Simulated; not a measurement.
# LuCo3B2

The computed numbers are results of r²SCAN, scalar-relativistic (collinear spin) in a plane-wave PAW code at 500 eV, Γ-centred 8×8×10 mesh, 0.05 eV Gaussian smearing. The datasets are the program's generated set soft_2.

```yaml
crystal:
  lattice:
    - [4.96983, -0.00065, 0.00000]
    - [-2.48548, 4.30497, 0.00000]
    - [0.00000, 0.00000, 2.93112]
  atoms:
    - { symbol: Lu, position: [0.00000, 0.00000, 0.00000] }
    - { symbol: Co, position: [0.50000, 0.00000, 0.50000] }
    - { symbol: Co, position: [0.50000, 0.50000, 0.50000] }
    - { symbol: Co, position: [0.00000, 0.50000, 0.50000] }
    - { symbol: B, position: [0.33291, 0.66645, 0.00000] }
    - { symbol: B, position: [0.66709, 0.33355, 0.00000] }
```

The chain of runs began from a cell as deposited in COD, expanded in volume.

Magnetic state: ferrimagnetic, site spin moments Co 0.46, -0.59 μB.

Cell and atoms are those of this level's equilibrium.

The cell has space group P6/mmm (read at 0.01 Å). In it the stress is -0.01, 0.00, 0.01, 0.00, 0.00, 0.00 GPa and the largest force component 0.000 eV/Å. Each change below starts from this cell, without further relaxation. Stress is in GPa, positive in compression, in the order xx, yy, zz, yz, xz, xy; energies are counted from the cell above and are free energies with the smearing's entropy, which match forces and stress in a metal.

Task: What happens when atom 5 (B) is moved by 0.02 Å along y?

Result: The energy changes by 1.8 meV per cell, and the force on it along the shift is -0.180 eV/Å (−F/u = 8.99 eV/Å²). Stress: -0.11, 0.14, 0.02, 0.00, 0.00, -0.01.
```
atom  Fx (eV/Å)      Fy     Fz
 Lu1     -0.001   0.015  0.000
 Co2     -0.001   0.067  0.000
 Co3     -0.027   0.015  0.000
 Co4      0.028   0.016  0.000
  B5     -0.002  -0.180  0.000
  B6      0.002   0.067  0.000
```
In a harmonic crystal the energy would rise by −½F·u = ½ × 8.99 × 0.02² eV = 1.8 meV, which matches.

Task: What stress follows from an engineering strain of 3 % in xx, atoms carried along?

Result: -11.16, -2.79, -3.92, 0.00, 0.00, -0.01 GPa; the energy changes by 68.0 meV per cell. Spin moments: Co 0.48, 0.51, -0.65 μB.
| atom | Fx (eV/Å) | Fy | Fz |
| --- | --- | --- | --- |
| Lu1 | 0.000 | 0.000 | 0.000 |
| Co2 | 0.000 | 0.000 | 0.000 |
| Co3 | 0.000 | 0.000 | 0.000 |
| Co4 | 0.000 | 0.000 | 0.000 |
| B5 | 0.011 | -0.070 | 0.000 |
| B6 | -0.011 | 0.070 | 0.000 |
The change of the stress over the strain gives a clamped-atom stiffness of about 372 GPa for this component, a secant value that lies under the elastic constant in tension and over it in compression, by several per cent for each per cent of strain.
In a harmonic crystal the energy would rise by V(½Cε² − σ₀ε), with σ₀ the stress of the unstrained cell, = 65.5 meV, close to the run's value; the rest has the sign of the anharmonic part, which a secant stiffness overstates.

No spin–orbit coupling, a notable omission for heavy elements. The run wasn't fully tested for a lower electronic state. Site moments are of spin, integrated over atomic spheres.

Run times: 3 timed runs behind this (inputs of 6 atoms) took 2.3 to 2.8 min of wall time each, on 4 threads of Arm Neoverse V1. Launch command: `dft run input.yaml --threads 4 --pin off --max-ram 8192MiB --backend cpu --events-out ev --progress --plain --runs-dir out`. The hosts were shared with other jobs. The program was a development build.
